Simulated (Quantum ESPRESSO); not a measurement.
Field gradients of SrBr$_{2}$ from PBE PAW (JTH datasets; density from pw.x of a modified build of Quantum ESPRESSO, gradients reconstructed from it by a script), 20 Ha, k-mesh 3×3×5 through Γ:

```yaml
crystal:
  lattice:
    - [7.10819, 0.00000, 0.00000]
    - [0.00000, 7.10819, 0.00000]
    - [0.00000, 0.00000, 4.67560]
  atoms:
    - { symbol: Sr, position: [0.00000, 0.00000, 0.00000] }
    - { symbol: Sr, position: [0.50000, 0.50000, 0.50000] }
    - { symbol: Br, position: [0.30385, 0.30385, 0.00000] }
    - { symbol: Br, position: [0.69615, 0.69615, 0.00000] }
    - { symbol: Br, position: [0.19615, 0.80385, 0.50000] }
    - { symbol: Br, position: [0.80385, 0.19615, 0.50000] }
```
The geometry is a computed Materials Project entry, not a measured one. It is SrBr2 in P4₂/mnm; whether this form has been observed was not checked. Stability against distortions was not tested.

Vzz is the sum of three terms, each taken along its main axis: the smooth valence density, the ions (nucleus and frozen core) with the augmentation charges of all other spheres, and the all-electron minus smooth density in the atom's own sphere. The split hangs on the datasets.  Cores are frozen. Against all-electron runs on small test molecules, this scheme's |Vzz| missed by −5 % on Br. Sr had no test against all-electron runs. Where η passes 0.9 the sign of Vzz means little.

| site | smooth valence density | ions and other spheres | own sphere | Vzz (a.u.) |
|---|---|---|---|---|
| Br (atoms 3, 4, 5, 6) | 0.130 | -0.153 | (withheld) | (withheld) |

Question: What belongs in the gaps?

Answer: 
- Br (atoms 3, 4, 5, 6), own sphere: -0.953
- Br (atoms 3, 4, 5, 6), Vzz (a.u.): -0.977
